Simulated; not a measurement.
BN (wurtzite, space group No. 186) under volume change, HSE06 in a plane-wave PAW code, shape and atoms relaxed at each volume.

| V (Å³/atom) | E − E(relaxed) (meV/atom) | P (GPa) | gap on the k-mesh (eV) |
|---|---|---|---|
| 5.303 | 68.4 | 45.00 | 6.30 |
| 5.478 | 28.9 | 27.83 | 6.38 |
| 5.653 | 6.9 | 12.92 | 6.45 |
| 5.828 | 0.0 | -0.05 | 6.51 |
| 6.003 | 6.3 | -11.33 | 6.57 |
| 6.177 | 24.2 | -21.16 | 6.62 |
| 6.352 | 52.1 | -29.72 | 6.67 |

Q: What does a third-order Birch–Murnaghan fit give for V₀, B₀ and B′?

A: V₀ = 5.83 Å³/atom, B₀ = 403 GPa, B′ = 3.6.

Q: How does the gap respond to pressure near equilibrium?

A: dE_g/d ln V ≈ 2.0 eV, so dE_g/dP = −(dE_g/d ln V)/B₀ ≈ -5.0 meV/GPa (for the gap sampled on this mesh).

Space group P6_3mc (wurtzite). The HSE06 relaxation kept the symmetry of its start.

Potentials: the earlier of the program's two PAW sets. The files were generated under PBE; for other functionals the program regenerates the frozen cores, and for LDA and PBEsol the local potential too.
